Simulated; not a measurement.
MoW (CsCl type), relaxed with PBEsol (plane waves, PAW): a = b = c = 3.1420 Å, α = β = γ = 90.00°.

- ΔH_f (eV/atom) = -0.01
- B₀ by P(V) fit (GPa) = 300
- K_Hill (GPa) = 302
- G_Hill (GPa) = 143
- Θ_D (K) = 411

Problem. The same phase is relaxed and computed with r²SCAN in the same code. What are the cell and these values now?

Solution. a = 3.1605 Å, b = 3.1605 Å, c = 3.1605 Å, α = 90.00°, β = 90.00°, γ = 90.00°.

- ΔH_f (eV/atom): -0.01
- B₀ by P(V) fit (GPa): 295
- K_Hill (GPa): 295
- G_Hill (GPa): 144
- Θ_D (K): 415

Typed or built starts, not in the databases checked: MoW, CsCl type. All cells were relaxed under the symmetry of their starts (and spin orders); stability against distortions was not tested throughout. Rows with no word on spin ran without spin polarisation. Spin–orbit coupling is left out wherever it is not named.

Potentials: the earlier of the program's two PAW sets. The files were generated under PBE; for other functionals the program regenerates the frozen cores, and for LDA and PBEsol the local potential too.

The program is a plane-wave DFT code.

Formation energies count from the lowest solids of the elements computed at the same level, not from gases.
